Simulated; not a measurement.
K2HgO2 in space group I4/mmm (No. 139; Hg on 2a, O on 4e, K on 4e) under volume change, PBE in a plane-wave PAW code, shape and atoms relaxed at each volume.

```json
[
 {"V (Å³/atom)": "20.452", "E − E(relaxed) (meV/atom)": "17.5", "P (GPa)": "3.07", "gap on the k-mesh (eV)": "2.15"},
 {"V (Å³/atom)": "21.126", "E − E(relaxed) (meV/atom)": "7.3", "P (GPa)": "1.84", "gap on the k-mesh (eV)": "2.21"},
 {"V (Å³/atom)": "21.800", "E − E(relaxed) (meV/atom)": "1.7", "P (GPa)": "0.83", "gap on the k-mesh (eV)": "2.23"},
 {"V (Å³/atom)": "22.475", "E − E(relaxed) (meV/atom)": "0.0", "P (GPa)": "0.00", "gap on the k-mesh (eV)": "2.19"},
 {"V (Å³/atom)": "23.149", "E − E(relaxed) (meV/atom)": "1.5", "P (GPa)": "-0.68", "gap on the k-mesh (eV)": "2.16"},
 {"V (Å³/atom)": "23.823", "E − E(relaxed) (meV/atom)": "…", "P (GPa)": "…", "gap on the k-mesh (eV)": "…"},
 {"V (Å³/atom)": "24.497", "E − E(relaxed) (meV/atom)": "…", "P (GPa)": "…", "gap on the k-mesh (eV)": "…"}
]
```

**Question.** Some entries are withheld; supply them.

**Answer.** 
- 23.823, E − E(relaxed) (meV/atom): 5.6
- 23.823, P (GPa): -1.25
- 23.823, gap on the k-mesh (eV): 2.12
- 24.497, E − E(relaxed) (meV/atom): 11.8
- 24.497, P (GPa): -1.70
- 24.497, gap on the k-mesh (eV): 2.08

**Question.** What does a third-order Birch–Murnaghan fit give for V₀, B₀ and B′?

**Answer.** V₀ = 22.47 Å³/atom, B₀ = 25.1 GPa, B′ = 5.5.

The workflow started from an entry of the Crystallography Open Database (COD). Whether it is the stable phase at ambient conditions was not checked. The cell was relaxed with PBE under the symmetry of its start; its stability against distortions is not shown here. Scalar-relativistic: spin–orbit coupling is off unless named, which matters more the heavier the elements.

Potentials: the later of the program's two PAW sets.
